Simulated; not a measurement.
Starting cell, YAl$_{3}$ (space group R-3m):

```yaml
crystal:
  lattice:
    - [3.03184, 1.75043, 6.96692]
    - [-3.03184, 1.75043, 6.96692]
    - [0.00000, -3.50087, 6.96692]
  atoms:
    - { symbol: Y, position: [0.78136, 0.78136, 0.78136] }
    - { symbol: Y, position: [0.21864, 0.21864, 0.21864] }
    - { symbol: Y, position: [0.00000, 0.00000, 0.00000] }
    - { symbol: Al, position: [0.70509, 0.70509, 0.25876] }
    - { symbol: Al, position: [0.29491, 0.29491, 0.74124] }
    - { symbol: Al, position: [0.25876, 0.70509, 0.70509] }
    - { symbol: Al, position: [0.74124, 0.29491, 0.29491] }
    - { symbol: Al, position: [0.70509, 0.25876, 0.70509] }
    - { symbol: Al, position: [0.29491, 0.74124, 0.29491] }
    - { symbol: Al, position: [0.50000, 0.50000, 0.00000] }
    - { symbol: Al, position: [0.00000, 0.50000, 0.50000] }
    - { symbol: Al, position: [0.50000, 0.00000, 0.50000] }
```

The atoms are displaced by Q × the pattern below (from a DFPT mode at Γ, largest move 1; Q in Å), at fixed cell. It is one choice among 2 degenerate patterns.

```json
[
 {"atom": "Y1", "x": "0.000", "y": "-0.091", "z": "0.000"},
 {"atom": "Y2", "x": "0.000", "y": "0.091", "z": "0.000"},
 {"atom": "Al4", "x": "0.000", "y": "-0.970", "z": "-0.241"},
 {"atom": "Al5", "x": "0.000", "y": "0.970", "z": "0.241"},
 {"atom": "Al6", "x": "-0.315", "y": "-0.424", "z": "0.121"},
 {"atom": "Al7", "x": "0.315", "y": "0.424", "z": "-0.121"},
 {"atom": "Al8", "x": "0.315", "y": "-0.424", "z": "0.121"},
 {"atom": "Al9", "x": "-0.315", "y": "0.424", "z": "-0.121"}
]
```

Atoms not listed stay in place.

All values below come from LDA (plane waves to 420 eV, PAW, scalar-relativistic). k mesh 8×8×8 (Γ-centred), Fermi-Dirac smearing 0.05 eV. E stands for the smeared free energy. With partly filled bands, energies and forces of such displacements shift with the k mesh and the smearing. This structure of YAl3 comes from the Materials Project and wasn't matched to a measured cell, so whether it has been observed is unchecked. YAl3 is run without spin polarisation. YAl3 was relaxed with its symmetry unable to fall. The zero of ΔE is the undisplaced structure.

```json
[
 {"Q (Å)": "-0.100", "ΔE (meV/cell)": "66"},
 {"Q (Å)": "-0.067", "ΔE (meV/cell)": "29"},
 {"Q (Å)": "-0.033", "ΔE (meV/cell)": "7"},
 {"Q (Å)": "0.000", "ΔE (meV/cell)": "0"},
 {"Q (Å)": "0.033", "ΔE (meV/cell)": "7"},
 {"Q (Å)": "0.067", "ΔE (meV/cell)": "28"},
 {"Q (Å)": "0.100", "ΔE (meV/cell)": "61"}
]
```

Which DFPT wavenumber at Γ belongs to this mode?
(A) 199 cm⁻¹
(B) 229 cm⁻¹
(C) 260 cm⁻¹
(D) 292 cm⁻¹

A, 199 cm⁻¹. The curvature of the scan gives 199 cm⁻¹

(For displaced atoms, the force is minus the slope of the energy, and its curvature is a force constant, which sets phonon frequencies.)
